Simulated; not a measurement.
Values for one crystal, relaxed and computed with DFT-PBEsol with PAW potentials; other levels are named.

- Volume per atom = 19.70 Å³
- Electronic character = metallic (no gap)
- Formation energy from the elements (no fitted shifts) = -1.07 eV/atom
- Hill bulk and shear moduli = 104 and 78.3 GPa
- Bulk modulus (Birch–Murnaghan fit) = 104 GPa
- Young's modulus = 188 GPa
- Pressure derivative B′ = 4.2

Question: Pick the material that matches.
A) ScMo3C, anti-perovskite
B) Mn3SnN, anti-perovskite
C) Lu3InN, anti-perovskite
D) InSb, wurtzite

Answer: C, Lu3InN, anti-perovskite

Space group Pm-3m (anti-perovskite). The workflow started from an entry of the Crystallography Open Database (COD). Its standing as an ambient phase is unchecked. Symmetry was held in the PBEsol relaxation; whether a distortion lowers the energy is not shown. With an odd number of electrons in the cell and no spin polarisation, the count alone makes it a metal. As this level gives no gap, shear constants depend on the k-mesh and smearing (Fermi–Dirac, 0.1 eV here). The references are the lowest solids computed at this level, not always the standard phases (solids in place of the gases). Spin–orbit coupling is left out wherever it is not named.

Potentials: the later of the program's two PAW sets.
